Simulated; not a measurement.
CoO (nearly rock salt, R-3m), r²SCAN (plane waves, PAW). The conduction-band minimum lies at T, with 1 equivalent valley. Second derivatives d²E/dk² of the lowest band at one valley (eV·Å²), along Cartesian directions:

```tsv
direction	d²E/dk²
[100]	5.687
[010]	5.687
[001]	2.749
[110]	5.687
[101]	4.218
[011]	4.219
```

Find the principal effective masses, the density-of-states mass and the conductivity mass.

Off-diagonal terms follow from H_xy = H[110] − (H_xx + H_yy)/2, and m*/mₑ = 7.620 eV·Å² over each eigenvalue: 1.3, 1.3, 2.8. One valley's DOS mass (m₁m₂m₃)^(1/3) = 1.7, conductivity mass 3/(Σ 1/mᵢ) = 1.6 mₑ.

What effective density of states Nc follows at 300 K for parabolic valleys?

Nc = 2.509e19 × 1 × (1.7)^(3/2) ≈ 5.6e19 cm⁻³.

The cell lies within 0.08 Å of space group Fm-3m (rock salt), so the lower symmetry may be a remainder of the relaxation or due to the spin order. The r²SCAN relaxation kept the symmetry of its start, as lowered by the spin order. The final state is antiferromagnetic, chosen from 4 collinear starts compared on coarse meshes (ties went to the first, and starts can fall back to one state), not a proven ground state. Textbook magnetic order: antiferromagnetic. Other orbital occupations within this spin state were not tried. No Hubbard U is applied. Point labels and valley counts follow the cell and symmetry of the run, lower than the named group.

Potentials: the earlier of the program's two PAW sets. The files were generated under PBE; for other functionals the program regenerates the frozen cores, and for LDA and PBEsol the local potential too.

Edges and masses are those of Kohn–Sham bands, whose gap is no quasiparticle gap.
